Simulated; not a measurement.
TaS₂:
Space group P-3m1 (No. 164); a = b = 3.2913 Å, c = 5.7237 Å, α = β = 90.00°, γ = 120.00°

```
atom  site  symmetry       x       y       z
----  ----  --------  ------  ------  ------
Ta      1a      -3m.  0.0000  0.0000  0.0000
S       2d       3m.  0.3333  0.6667  0.2685
```

Relaxed at zero pressure with DFT-LDA with PAW potentials.

Task: The volume is lowered by 6 % and shape and atoms relax at that volume. What pressure results, and how do the axes share the change?

Result: 3.9 GPa; a -1.2 %, b -1.2 %, c -3.7 %; the energy rises by 12 meV/atom.

Task: Give the new structure.

Result: 
Space group P-3m1 (No. 164); a = b = 3.252 Å, c = 5.511 Å, α = β = 90.00°, γ = 120.00°

```tsv
atom	site	symmetry	x	y	z
Ta	1a	-3m.	0.0000	0.0000	0.0000
S	2d	3m.	0.3333	0.6667	0.2803
```

The phase is kept; no other phase was compared at this pressure.

This is a known high-temperature phase of the composition, computed here at zero pressure and temperature. The LDA relaxation kept the symmetry of its start; its stability against distortions is not shown here. The run is not spin-polarised. A crystal of weakly bound layers computed without a dispersion correction: the cell and the soft elastic constants depend strongly on that. Spin–orbit coupling is left out wherever it is not named.

Potentials: the earlier of the program's two PAW sets. The files were generated under PBE; for other functionals the program regenerates the frozen cores, and for LDA and PBEsol the local potential too.
